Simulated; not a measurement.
Here is the system:

TlI:
```cif
data_ITl
_chemical_formula_sum 'Tl1 I1'
_space_group_name_H-M_alt 'Pm-3m'
_space_group_IT_number 221
_space_group_name_Hall '-P 4 2 3'
_cell_length_a 4.06288
_cell_length_b 4.06288
_cell_length_c 4.06288
_cell_angle_alpha 90.000
_cell_angle_beta 90.000
_cell_angle_gamma 90.000
loop_
_atom_site_label
_atom_site_type_symbol
_atom_site_symmetry_multiplicity
_atom_site_Wyckoff_symbol
_atom_site_fract_x
_atom_site_fract_y
_atom_site_fract_z
_atom_site_occupancy
Tl1 Tl 1 a 0.00000 0.00000 0.00000 1
I1 I 1 b 0.50000 0.50000 0.50000 1
```

This is the LDA-relaxed structure.

### Question
All from the unnamed program at the LDA level (PAW), unless another level is named. Predict the band gap.

### Answer
1.09 eV (indirect).

### Question
What about the hole effective mass?

### Answer
0.20, 1.3, 1.3 mₑ (principal values).

### Question
And the smallest direct gap on the standard path?

### Answer
1.60 eV.

### Question
Next, the weight of the valence-edge state by species (Voronoi cells)?

### Answer
I 81 %, Tl 19 %.

### Question
And the valence-band maximum?

### Answer
on the Γ–R line, 35 % of the way from Γ.

### Question
Next, the weight of the conduction-edge state by species (Voronoi cells)?

### Answer
Tl 73 %, I 27 %.

The workflow started from a Materials Project entry (that database holds measured and hypothetical structures alike); the Crystallography Open Database files this formula in space group No. 221, but the cells were not matched. Whether it is the stable phase at ambient conditions was not checked. Symmetry was held in the LDA relaxation; its stability against distortions is not shown here. Scalar-relativistic: spin–orbit coupling is off unless named, which matters more the heavier the elements.

Potentials: the later of the program's two PAW sets.
